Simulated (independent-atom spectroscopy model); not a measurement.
## X-ray reflectivity of In₂O₃ / Si

Calculated: specular X-ray reflectivity by Parratt recursion with Névot-Croce roughness and Henke factors; no beam divergence or background; θ is the grazing angle of incidence, not 2θ. Photon energy 8047.8 eV; layers from the top.

| layer | density (g/cm³) | thickness (nm) | roughness of its top (nm) |
| --- | --- | --- | --- |
| In₂O₃ | 6.35 | 2.97 | 0.48 |
| Si | 2.33 | substrate | 0.89 |

| θ (°) | log₁₀ R |
| --- | --- |
| 0.1 | -0.02 |
| 0.15 | -0.04 |
| 0.2 | -0.07 |
| 0.25 | -0.53 |
| 0.3 | -0.84 |
| 0.35 | -1.05 |
| 0.4 | -1.23 |
| 0.45 | -1.39 |
| 0.5 | -1.54 |
| 0.55 | -1.69 |
| 0.6 | -1.83 |
| 0.65 | -1.97 |
| 0.7 | -2.11 |
| 0.75 | -2.25 |
| 0.8 | -2.39 |
| 0.85 | -2.54 |
| 0.9 | -2.68 |
| 0.95 | -2.83 |
| 1 | -2.99 |
| 1.05 | -3.14 |
| 1.1 | -3.30 |
| 1.15 | -3.46 |
| 1.2 | -3.61 |
| 1.25 | -3.76 |
| 1.3 | -3.90 |
| 1.35 | -4.03 |
| 1.4 | -4.15 |
| 1.45 | -4.25 |
| 1.5 | -4.34 |
| 1.55 | -4.42 |
| 1.6 | -4.49 |
| 1.65 | -4.55 |
| 1.7 | -4.61 |
| 1.75 | -4.68 |
| 1.8 | -4.74 |
| 1.85 | -4.81 |
| 1.9 | -4.88 |
| 1.95 | -4.95 |
| 2 | -5.02 |
| 2.05 | -5.10 |
| 2.1 | -5.18 |
| 2.15 | -5.27 |
| 2.2 | -5.35 |
| 2.25 | -5.44 |
| 2.3 | -5.53 |
| 2.35 | -5.62 |
| 2.4 | -5.71 |
| 2.45 | -5.80 |
| 2.5 | -5.89 |
| 2.55 | -5.98 |

The reflectivity stays below one half from 0.25° on. Away from its ends the grid shows no minima deeper than 0.02 in log₁₀ R, and log₁₀ R is -6.0 at 2.55°.
